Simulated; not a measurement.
A run. Input:

Input:
```yaml
crystal:
  lattice:
    - [3.9553495257, 0.0, 0.0]
    - [0.0, 3.9553495257, 0.0]
    - [0.0, 0.0, 4.0445471662]
  atoms:
    - { symbol: Ti, position: [0.5, 0.5, 0.4470066585] }
    - { symbol: Ba, position: [0.0, 0.0, 0.9317545695] }
    - { symbol: O, position: [0.5, 0.5, 0.9019232651] }
    - { symbol: O, position: [0.5, 0.0, 0.4126577534] }
    - { symbol: O, position: [0.0, 0.5, 0.4126577534] }
kpoints:
  mp_grid: { grid: [7, 7, 7] }
  band_path:
    path:
      - [[0.0, 0.0, 0.0], [0.0, 0.5, 0.0], [0.5, 0.5, 0.0], [0.0, 0.0, 0.0], [0.0, 0.0, 0.5], [0.0, 0.5, 0.5], [0.5, 0.5, 0.5], [0.0, 0.0, 0.5]]  # Γ-X-M-Γ-Z-R-A-Z
      - [[0.0, 0.5, 0.0], [0.0, 0.5, 0.5]]  # X-R
      - [[0.5, 0.5, 0.0], [0.5, 0.5, 0.5]]  # M-A
      - [VBM, CBM]
    npoints: 12
basis: { xc_grid: 2 }
hamiltonian:
  xc: pbesol
  pseudopotentials: { kind: paw }
scf:
  n_extra_bands: 10
  convergence: { dr2_threshold: 0.0000000001 }
  occupations: { method: fixed }
checkpoint: { write: static.run }
output:
  forces: true
  stress: true
  eigenvalues: true
  cutoff_correction: 700 eV
  dos:
    e_range: [-15.0, 12.0]
    de: 0.05
    nscf_kmesh: { grid: [11, 11, 10] }
    projected: { site_lists: { cell: [Ba, O, Ti] } }
```

Output (shortened):

```
Pseudopotential: Ti, paw, valence charge 12
Pseudopotential: Ba, paw, valence charge 10
Pseudopotential: O, paw, valence charge 6
Functional definition: PBEsol
Crystal: 5 atoms, lattice volume = 63.276 Å³
Basis set: ecut = 420 eV, 1229 PW (Γ), exchange–correlation on 54×54×60 points (8 copies of the dense FFT grid, shifted against one another)
Bands: 30, of which v1, the nominal top of the filled ones, is band 20 counted from 1 (19 counted from 0)
Symmetry: 8 space group operations
Space group: P4mm (ITA 99), of the structure as read, at distance tolerance 4.0e-5 Å
k-points: 40 of 343 (time reversal used)
SCF iter   1: F=—  HF=-10027.512740 eV  |F-HF|=—  |Δ(HF+E_count)|=         —  Δρ=1.69e-2  dr2=1.55e-1  ethr=1.77e-3  ⟨swp⟩=4.8  Hψ=4883  notcnv=0  defer=284
preconditioner: auto → Resta (q_TF=auto, 2.528 Å⁻¹)
SCF iter   2: F=—  HF=-10027.487419 eV  |F-HF|=—  |Δ(HF+E_count)|=   2.53e-2  Δρ=8.72e-3  dr2=4.77e-2  ethr=3.89e-4  ⟨swp⟩=2.1  Hψ=2002  notcnv=0  defer=290
SCF iter   3: F=—  HF=-10027.478884 eV  |F-HF|=—  |Δ(HF+E_count)|=   8.53e-3  Δρ=1.90e-3  dr2=2.00e-3  ethr=1.19e-4  ⟨swp⟩=3.2  Hψ=1677  notcnv=0  defer=307
SCF iter   4: F=—  HF=-10027.478611 eV  |F-HF|=—  |Δ(HF+E_count)|=   2.73e-4  Δρ=6.45e-4  dr2=1.72e-4  ethr=5.01e-6  ⟨swp⟩=2.3  Hψ=1837  notcnv=0  defer=316
SCF iter   5: F=—  HF=-10027.478659 eV  |F-HF|=—  |Δ(HF+E_count)|=   4.80e-5  Δρ=3.93e-4  dr2=8.39e-5  ethr=4.29e-7  ⟨swp⟩=2.8  Hψ=1804  notcnv=0  defer=314
SCF iter   6: F=—  HF=-10027.478509 eV  |F-HF|=—  |Δ(HF+E_count)|=   1.50e-4  Δρ=6.75e-5  dr2=2.60e-6  ethr=2.10e-7  ⟨swp⟩=2.0  Hψ=1520  notcnv=0  defer=235
SCF iter   7: F=—  HF=-10027.478517 eV  |F-HF|=—  |Δ(HF+E_count)|=   8.49e-6  Δρ=3.96e-5  dr2=1.01e-6  ethr=6.49e-9  ⟨swp⟩=2.0  Hψ=1816  notcnv=0  defer=220
SCF iter   8: F=—  HF=-10027.478517 eV  |F-HF|=—  |Δ(HF+E_count)|=   7.89e-8  Δρ=9.10e-6  dr2=4.63e-8  ethr=2.54e-9  ⟨swp⟩=1.9  Hψ=1276  notcnv=0  defer=219
SCF iter  10: F=-10027.478517 eV  HF=-10027.478517 eV  |F-HF|=5.09e-11  |Δ(HF+E_count)|=  4.24e-10  Δρ=3.50e-7  dr2=7.00e-11  ethr=1.00e-12  ⟨swp⟩=13.1  Hψ=8398  notcnv=0
SCF 1 converged in 10 iterations: F = -10027.478517 eV  dr2 = 7.00e-11
NSCF: frozen V_eff on 40 k-points
NSCF: frozen V_eff on 40 k-points
NSCF: frozen V_eff on 40 k-points
NSCF: frozen V_eff on 40 k-points
NSCF: frozen V_eff on 35 k-points
NSCF: frozen V_eff on 10 k-points
NSCF: frozen V_eff on 10 k-points
NSCF: frozen V_eff on 10 k-points
NSCF: frozen V_eff on 10 k-points
NSCF: frozen V_eff on 5 k-points
NSCF: frozen V_eff on 124 k-points
NSCF: frozen V_eff on 126 k-points
SCF converged after 10 iterations
Free energy (F): -10027.478517 eV
Harris-Foulkes:  -10027.478517 eV  (|F-HF|=5.09e-11)
Internal energy: -10027.478517 eV  (E = F + TS)
E sigma→0 (E₀):  -10027.478517 eV
Estimated correction to a cutoff of 700 eV: -0.020937 eV
Fermi energy:    10.346358 eV
--- Per-component energies (eV) ---
  E_band       = -135.631461
  E_kinetic    = 969.311041
  E_local      = -2088.888032  (includes V_loc(G=0)·N_el)
  E_nonlocal   = 207.214293
  E_hartree    = 815.165893
  E_xc         = -486.618425
  E_vxc        = -543.585088  (∫ρ·V_xc dr)
  E_paw        = -6617.075394  (= ΣΔE_a)
  E_vpaw       = -310.022661  (= ΣTr[D̂ρ^β])
  E_aug_tail   = 0.007444  (compensation charges beyond the density's cutoff)
  E_ewald      = -2826.992018
  E_core_change = 0.396681  (= ΣΔE_core)
  E_smearing   =  0.000000  (= −TS)
  E_closure    = 0.000000  (closes the sum)
  Σ components = -10027.478517   (vs F -10027.478517, Δ=0.00e0)
  [band-id]    e_kinetic+e_local+e_nonlocal+2·e_hartree+e_vxc+e_vpaw+e_augmentation_tail = -135.631217   (vs E_band -135.631461, Δ=2.44e-4)
--- Forces (eV/Å), atoms counted from 1 ---
  atom   1  Ti     0.00000000     0.00000000    -0.00171032
  atom   2  Ba     0.00000000     0.00000000     0.00026700
  atom   3  O      0.00000000     0.00000000     0.00135848
  atom   4  O      0.00000000     0.00000000     0.00004118
  atom   5  O      0.00000000     0.00000000     0.00004118
  max |Σ_I F_I| component: 2.49e-6 eV/Å
--- Stress (GPa, compression-positive) ---
        0.001506       0.000000       0.000000
        0.000000       0.001506       0.000000
        0.000000       0.000000      -0.008025
  P = ⅓ Tr σ = -0.0017 GPa (-0.017 kbar)
--- Band table (eV; the first three rows and the last of 40) ---
  k-point 0: bands = ["-45.6919", "-22.1130", "-22.0419", "-22.0419", "-14.2299", "-6.4410", "-5.8030", "-5.7280", "0.5436", "0.5885", "0.5885", "8.0561", "8.1074", "8.1074", "8.9821", "8.9821", "9.1577", "9.9914", "10.0799", "10.0799", "12.2999", "12.6784", …
  k-point 1: bands = ["-45.6918", "-22.1222", "-22.0416", "-22.0416", "-14.2075", "-6.4578", "-5.7924", "-5.7222", "0.6173", "0.6173", "0.6427", "7.7147", "8.0370", "8.0370", "8.8077", "8.8077", "8.9953", "9.6002", "10.0193", "10.0193", "12.3234", "12.9744", …
  k-point 2: bands = ["-45.6915", "-22.1429", "-22.0407", "-22.0407", "-14.1564", "-6.5595", "-5.7089", "-5.6909", "0.6839", "0.6839", "0.8635", "6.9858", "7.8278", "7.8278", "8.5474", "8.5474", "8.6717", "8.9285", "9.8810", "9.8810", "12.3776", "13.5878", …
  k-point 39: bands = ["-45.6891", "-22.1521", "-22.0949", "-22.0948", "-13.9480", "-5.6787", "-5.5297", "-5.4838", "-0.1651", "-0.1207", "0.0136", "5.9860", "6.6165", "6.6580", "7.7746", "7.9598", "7.9920", "10.0923", "10.1374", "10.3405", "14.6717", …
```

Cost: roughly 50 core-seconds on shared cores.

The PBEsol relaxation kept the symmetry of its start. No spin polarisation was allowed. Scalar-relativistic: spin–orbit coupling is off unless named, which matters more the heavier the elements.

Potentials: the later of the program's two PAW sets.

The program is a plane-wave DFT code.
